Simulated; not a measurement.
Data:

VO$_{2}$:
```yaml
crystal:
  lattice:
    - [4.58405, 0.00000, 0.00000]
    - [0.00000, 4.58405, 0.00000]
    - [0.00000, 0.00000, 2.83810]
  atoms:
    - { symbol: V, position: [0.00000, 0.00000, 0.00000], spin: 1.1 }
    - { symbol: V, position: [0.50000, 0.50000, 0.50000], spin: 1.1 }
    - { symbol: O, position: [0.30007, 0.30007, 0.00000], spin: -0.1 }
    - { symbol: O, position: [0.80007, 0.19993, 0.50000], spin: -0.1 }
    - { symbol: O, position: [0.19993, 0.80007, 0.50000], spin: -0.1 }
    - { symbol: O, position: [0.69993, 0.69993, 0.00000], spin: -0.1 }
```

This is the PBE-relaxed structure.

**Question.** All from DFT-PBE with PAW potentials, unless another level is named. Give the electronic character.

**Answer.** metallic (no gap).

**Question.** Give the density of states at the Fermi level.

**Answer.** 0.50 states/eV per atom (mean over ±0.08 eV).

**Question.** Predict the formation energy from the elements (no fitted shifts).

**Answer.** -224 kJ/mol-atom.

Space group P4_2/mnm (rutile). This is a known high-temperature phase of the composition, computed here at zero pressure and temperature. Symmetry was held in the PBE relaxation; whether a distortion lowers the energy is not shown. Spin order of the final state: ferromagnetic, chosen from 5 collinear starts compared on coarse meshes (ties went to the first, and starts can fall back to one state), not a proven ground state. No Hubbard U is applied. The compound may be a true metal, but semilocal functionals without U, or a wrong spin order, can also close a gap. The references are the lowest solids computed at this level, not always the standard phases (solids in place of the gases).

Potentials: the later of the program's two PAW sets.
